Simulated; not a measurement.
Input:

SiGe:
```
SiGe
1.0
    3.54744     0.00000     0.00000
   -1.77372     3.07217     0.00000
    0.00000     0.00000     6.43774
Ge Si
2 2
Direct
  0.00000   0.00000   0.00000
  0.00000   0.00000   0.50000
  0.33333   0.66667   0.25000
  0.66667   0.33333   0.75000
```

This is the PBEsol-relaxed structure.

All from PBEsol (plane waves, PAW), unless another level is named. Give the bulk modulus (Birch–Murnaghan fit).

80.7 GPa.

What about the highest zone-centre frequency?

244 cm⁻¹.

Space group P6_3/mmc (NiAs type). The cell is a constructed one: a structure type filled with these elements; neither database checked (COD, Materials Project) lists it. Its standing as an ambient phase is unchecked. Symmetry was held in the PBEsol relaxation; of distortions, only those at the zone centre were tested. As this level gives no gap, phonon frequencies hold no LO–TO term and depend on the k-mesh and smearing (Fermi–Dirac, 0.1 eV here). On the denser mesh and wider smearing of the elastic run this cell carries a stress of 0.3 GPa.

Potentials: the earlier of the program's two PAW sets. The files were generated under PBE; for other functionals the program regenerates the frozen cores, and for LDA and PBEsol the local potential too.
